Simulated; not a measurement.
## How far is this Te7Se from the hull?

Method: DFT PBE, scalar-relativistic, plane waves, PAW. All cells share a 420 eV cutoff and Γ-centred k meshes spaced at most about 0.3 Å⁻¹ (about 0.25 or finer for metals, 2π included). No spin polarisation.

The zero of energy is the elements' standard structures at the same level; no fitted shifts are applied.

All energies are static (0 K, no zero-point motion). These runs have no spin–orbit coupling, which can matter for Te. The reference forms of Se and Te are held partly by dispersion forces, which this level lacks.

The competitors are the elements and 2 reference phases of this chemical system (from databases or known types: TeSe, TeSe2), relaxed at the same level; other known phases may be missing.

The candidate was reached from: CePd7 type (Fm-3m).

```xyz
8
Lattice="0.0000 4.7772 4.7772 4.7772 0.0000 4.7772 4.7772 4.7772 0.0000" Properties=species:S:1:pos:R:3 pbc="T T T"
Te    0.0000    2.3886    2.3886
Te    4.7772    2.3886    2.3886
Te    2.3886    0.0000    2.3886
Te    2.3886    4.7772    2.3886
Te    2.3886    2.3886    0.0000
Te    2.3886    2.3886    4.7772
Te    4.7772    4.7772    4.7772
Se    0.0000    0.0000    0.0000
```

Question: Is it stable, and against what?

Answer: Not stable. Its formation energy is 0.440 eV/atom. The lowest competing mixture at this composition is this:

| phase | space group | source | share of atoms | ΔE_f (eV/atom) |
| --- | --- | --- | --- | --- |
| Te | - | element | 0.7500 | 0.000 |
| TeSe | P1 (No. 1) | Materials Project | 0.2500 | -0.010 |

The mixture lies at -0.003 eV/atom, and the candidate lies 0.44 eV/atom above it. The candidate matches no cell in the subsets of the Crystallography Open Database and the Materials Project at hand. A phase this far over the hull is unlikely to be made.
